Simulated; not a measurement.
With r²SCAN in a plane-wave PAW code, HfGeO$_{3}$ in the tetragonal phase (P4mm; Hf on 1b, Ge on 1a, O on 2c, O on 1b) relaxes to a = 4.016 Å, c = 4.252 Å. Its formation energy from the elements is -2.39 eV/atom, with no fitted shifts.

The Kohn–Sham gap is 1.66 eV (indirect). The valence maximum lies at X and the conduction minimum at Z. Electrons at the band edge weigh 0.47, 0.54, 0.54 mₑ (principal values). The hole mass is 0.46, 0.85, 1.6 mₑ (principal values).

Bader charges are Hf +2.68, Ge +1.31, O -1.34 to -1.32 e.

The start of the workflow was typed in or built on a structure type; neither database checked (COD, Materials Project) lists it. Whether it is the stable phase at ambient conditions was not checked. The r²SCAN relaxation kept the symmetry of its start; whether a distortion lowers the energy is not shown. No spin polarisation was allowed. The references are the lowest solids computed at this level, not always the standard phases (solids in place of the gases). Spin–orbit coupling is left out wherever it is not named.

Potentials: the earlier of the program's two PAW sets. The files were generated under PBE; for other functionals the program regenerates the frozen cores, and for LDA and PBEsol the local potential too.
